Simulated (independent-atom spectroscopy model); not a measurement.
Model calculation of the refractive index n = 1 − δ + i β from Henke atomic scattering factors, independent atoms; the tables cover 30 eV to 30 keV.

The intended calculation: Zr₄CN₃, density 7.049 g/cm³, photon energy 6930.3 eV.

Q: This was typed. What does the program do?

```yaml
formula: Zr4CN3
density: 7.049   # g/cm3
photon_energy: 5   # eV
```

A: It refuses the input: photon energy outside the tables. The typed 5 eV is below 30 eV. The sound input gives δ = 2.723e-05 and β = 1.731e-06.
